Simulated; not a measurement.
ScAs4Si2:
```yaml
crystal:
  lattice:
    - [3.74527, 0.00000, 0.00000]
    - [-1.87263, 3.24350, 0.00000]
    - [0.00000, 0.00000, 46.00000]
  atoms:
    - { symbol: As, position: [0.33333, 0.66667, 0.39097] }
    - { symbol: Si, position: [0.66667, 0.33333, 0.41442] }
    - { symbol: As, position: [0.66667, 0.33333, 0.46503] }
    - { symbol: Sc, position: [0.00000, 0.00000, 0.50000] }
    - { symbol: As, position: [0.33333, 0.66667, 0.53497] }
    - { symbol: Si, position: [0.33333, 0.66667, 0.58558] }
    - { symbol: As, position: [0.66667, 0.33333, 0.60903] }
```
The layer is periodic in x and y and isolated along z.

Relaxed with PBE.

Q: Tabulate the total density of states from DFT-PBE with PAW potentials.

A: States/eV per cell of 7 atoms, means over 0.25 eV bins, energy of the bin centre from the Fermi level.

```tsv
E (eV)	total
-7.85	0.00
-7.60	0.00
-7.35	4.51
-7.10	2.05
-6.85	1.49
-6.60	1.27
-6.35	1.20
-6.10	2.34
-5.85	1.07
-5.60	0.51
-5.35	0.73
-5.10	0.83
-4.85	0.00
-4.60	0.68
-4.35	1.12
-4.10	4.53
-3.85	4.16
-3.60	4.00
-3.35	4.71
-3.10	4.63
-2.85	4.58
-2.60	5.03
-2.35	4.44
-2.10	3.75
-1.85	2.66
-1.60	6.47
-1.35	5.10
-1.10	8.25
-0.85	4.00
-0.60	5.28
-0.35	1.56
-0.10	1.26
0.15	1.52
0.40	0.82
0.65	0.78
0.90	1.54
1.15	1.67
1.40	3.00
1.65	3.12
1.90	3.05
2.15	5.98
2.40	5.98
2.65	5.03
2.90	5.23
3.15	7.40
3.40	7.82
3.65	8.40
3.90	4.99
4.15	3.35
4.40	5.13
4.65	5.22
```

Space group P-3m1 (MA2Z4 (octahedral core, outer Z over the far inner Z)-type). The layer was typed in or built on a layer type; whether it exists free-standing was not checked. The PBE relaxation kept the symmetry of its start; its stability against distortions is not shown here. The workflow began spin-polarised and lost its moments. The result is a non-magnetic metal. The cell holds one Sc atom, so antiferromagnetic order between Sc atoms was not tried. Scalar-relativistic: spin–orbit coupling is off unless named, which matters more the heavier the elements.

Potentials: the later of the program's two PAW sets.
